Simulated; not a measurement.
ZrGe in space group Pnma (No. 62; Zr on 4c, Ge on 4c) under volume change, plane-wave PAW PBE, shape and atoms relaxed at each volume.

| V (Å³/atom) | E − E(relaxed) (meV/atom) | P (GPa) |
|---|---|---|
| 17.287 | 70.4 | 14.37 |
| 17.857 | 29.5 | 8.77 |
| 18.427 | 7.0 | 4.03 |
| 18.997 | 0.0 | 0.00 |
| 19.567 | 6.2 | -3.40 |
| 20.137 | 23.6 | -6.29 |
| 20.707 | 50.4 | -8.72 |

Problem. What does a third-order Birch–Murnaghan fit give for V₀, B₀ and B′?

Solution. V₀ = 19.00 Å³/atom, B₀ = 123 GPa, B′ = 4.5.

The cell is a constructed one: a structure type filled with these elements; the Crystallography Open Database copy checked does not list it. Whether it is the stable phase at ambient conditions was not checked. The cell was relaxed with PBE under the symmetry of its start; its stability against distortions is not shown here. The run is not spin-polarised. The volume moved by -28 % from the start of the relaxation.

Potentials: the later of the program's two PAW sets.
